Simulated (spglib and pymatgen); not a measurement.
Space group P4/nmm, origin choice 1 (No. 129); a = 4.540 Å, b = 4.540 Å, c = 7.495 Å, α = 90.00°, β = 90.00°, γ = 90.00°

| atom | site | symmetry | x | y | z |
|---|---|---|---|---|---|
| Ba | 2c | 4mm | 0.5000 | 0.0000 | 0.1916 |
| Br | 2c | 4mm | 0.0000 | 0.5000 | 0.3504 |
| F | 2a | -4m2 | 0.0000 | 0.0000 | 0.0000 |

Problem. List all atoms of the conventional cell.

Solution. 6 atoms, in fractional coordinates:

| atom | x | y | z |
|---|---|---|---|
| Ba | 0.0000 | 0.5000 | 0.8084 |
| Ba | 0.5000 | 0.0000 | 0.1916 |
| Br | 0.0000 | 0.5000 | 0.3504 |
| Br | 0.5000 | 0.0000 | 0.6496 |
| F | 0.0000 | 0.0000 | 0.0000 |
| F | 0.5000 | 0.5000 | 0.0000 |

The structure is the DFT-relaxed one (GGA, GGA+U or r2SCAN) of Materials Project entry mp-23070. By spglib and pymatgen, symprec 0.01 Å.
